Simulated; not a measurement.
Computed with an electronic-structure code (plane waves, PAW, 420 eV cutoff): PBE, scalar-relativistic, collinear spin, 8×8×8 k-mesh, Gaussian smearing of 0.05 eV; PAW files: the program's generated set soft_2.

A compound XSb has these computed properties.

```
Space group                                  : Cmcm (No. 63)
Conventional cell                            : a = 4.161 Å, b = 11.872 Å, c = 4.811 Å, α = 90.00°, β = 90.00°, γ = 90.00°
Volume                                       : 29.71 Å³/atom
Band gap                                     : zero (metallic)
Density of states at the Fermi level         : 0.15 states/(eV·atom)
Magnetic state                               : ferromagnetic
Site spin moments                            : X 6.77; Sb -0.09 μB
Spin moment of the cell                      : 13.99 μB
Bader charges                                : X 1.23; Sb -1.23 e
f electrons (orthogonalised atomic orbitals) : X 7.21
```

Sites: X on 4c, Sb on 4c.

Q: Which element is X?
A. Ra
B. Ac
C. Cm
D. Pa

A: C. X is Cm, so the compound is CmSb.

This is a trial structure: such lanthanide and actinide compounds mostly take the rock-salt structure.

Without a U the 5f levels of Cm lie too near the Fermi level, so their share of the states there, and what hangs on it, is overstated. Spin–orbit coupling, which matters for such heavy elements, is left out. The run wasn't fully tested for a lower electronic state. Site moments are of spin, integrated over atomic spheres.

The run behind this (4 atoms in its input, 3 SCF iterations) needed 2.2 min on 2 threads (processor not recorded). The program was a development build.
